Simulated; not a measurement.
NbN (rock salt), relaxed with PBEsol (plane waves, PAW): a = 4.380 Å, b = 4.380 Å, c = 4.380 Å, α = 90.00°, β = 90.00°, γ = 90.00°.

| Property | Value |
|---|---|
| ΔH_f (eV/atom) | -1.15 |
| B₀ by P(V) fit (GPa) | 333 |

Problem. The same phase is relaxed and computed with PBE in the same code. What are the cell and these values now?

Solution. a = b = c = 4.422 Å, α = β = γ = 90.00°.

- ΔH_f (eV/atom) = -0.95
- B₀ by P(V) fit (GPa) = 307

All cells were relaxed under the symmetry of their starts (and spin orders); stability against distortions was not tested throughout. Rows with no word on spin ran without spin polarisation. Spin–orbit coupling is left out wherever it is not named.

Potentials: the later of the program's two PAW sets.

The program is a plane-wave DFT code.

Formation energies count from the lowest solids of the elements computed at the same level, not from gases.
